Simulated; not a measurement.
In r²SCAN in a plane-wave PAW code, As$_{2}$Pt in the cubic phase (Pa-3; As on 8c, Pt on 4a) relaxes to a = 6.007 Å. As has 4 nearest neighbours from 2.41 Å (tetrahedral); Pt has 6 nearest neighbours from 2.51 Å (octahedral).

It is gapped at this level: 0.36 eV (indirect).

The r²SCAN relaxation kept the symmetry of its start. No spin polarisation was allowed. Spin–orbit coupling is left out wherever it is not named.

Potentials: the earlier of the program's two PAW sets. The files were generated under PBE; for other functionals the program regenerates the frozen cores, and for LDA and PBEsol the local potential too.
